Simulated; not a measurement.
ScAu (CsCl type), relaxed with LDA (plane waves, PAW): a = 3.321 Å, b = 3.321 Å, c = 3.321 Å, α = 90.00°, β = 90.00°, γ = 90.00°.

```
Quantity                              Result
------------------------------------  ------
ΔH_f (eV/atom)                         -0.86
B₀ by P(V) fit (GPa)                     127
K_Hill (GPa)                             127
G_Hill (GPa)                            40.3
highest Γ mode, no LO–TO term (cm⁻¹)     156
Θ_D (K)                                  244
```

Problem. The same phase is relaxed and computed with PBEsol in the same code. What are the cell and these values now?

Solution. a = 3.3569 Å, b = 3.3569 Å, c = 3.3569 Å, α = 90.00°, β = 90.00°, γ = 90.00°.

- ΔH_f (eV/atom) = -0.83
- B₀ by P(V) fit (GPa) = 117
- K_Hill (GPa) = 116
- G_Hill (GPa) = 40.0
- highest Γ mode, no LO–TO term (cm⁻¹) = 151
- Θ_D (K) = 244

Standing as an ambient phase not checked: ScAu, CsCl type. All cells were relaxed under the symmetry of their starts (and spin orders); stability against distortions was not tested throughout. Rows with no word on spin ran without spin polarisation. Scalar-relativistic: spin–orbit coupling is off unless named, which matters more the heavier the elements.

Potentials: the later of the program's two PAW sets.

The program is a plane-wave DFT code.

Formation energies count from the lowest solids of the elements computed at the same level, not from gases.
